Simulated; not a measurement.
**Question.** MnNi$_{3}$ (Cu3Au type, space group No. 221) is relaxed with DFT-r²SCAN with PAW potentials. What lattice parameters of the conventional cell result?

**Answer.** a = 3.549 Å.

Space group Pm-3m (Cu3Au type). The first step of the workflow began from a Materials Project structure, measured or hypothetical; the Crystallography Open Database files this formula in space group No. 221, but the cells were not matched. Whether it is the stable phase at ambient conditions was not checked. Symmetry was held in the r²SCAN relaxation; its stability against distortions is not shown here. The final state is ferromagnetic, chosen from 5 collinear starts compared on coarse meshes (ties went to the first, and starts can fall back to one state), not a proven ground state. Other orbital occupations within this spin state were not tried.

Potentials: the later of the program's two PAW sets.
